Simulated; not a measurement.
MgF₂:
Space group P4₂/mnm (No. 136); a = b = 4.5570 Å, c = 3.0137 Å, α = β = γ = 90.00°

```json
[
 {"atom": "Mg", "site": "2a", "symmetry": "m.mm", "x": "0.0000", "y": "0.0000", "z": "0.0000"},
 {"atom": "F", "site": "4f", "symmetry": "m.2m", "x": "0.3030", "y": "0.3030", "z": "0.0000"}
]
```

Relaxed at zero pressure with the unnamed program at the LDA level (PAW).

The volume is raised by 6 % and shape and atoms relax at that volume. What pressure results, and how do the axes share the change?

-5.7 GPa; a 2.2 %, b 2.2 %, c 1.6 %; the energy rises by 12 meV/atom.

The gap sampled on the k-mesh is 7.08 eV before. And after?

6.69 eV.

Give the new structure.


Space group P4₂/mnm (No. 136); a = b = 4.655 Å, c = 3.061 Å, α = β = γ = 90.00°

```tsv
atom	site	symmetry	x	y	z
Mg	2a	m.mm	0.0000	0.0000	0.0000
F	4f	m.2m	0.3042	0.3042	0.0000
```

The phase is kept; no other phase was compared at this pressure.

Space group P4_2/mnm (rutile). The cell was relaxed with LDA under the symmetry of its start.

Potentials: the earlier of the program's two PAW sets. The files were generated under PBE; for other functionals the program regenerates the frozen cores, and for LDA and PBEsol the local potential too.
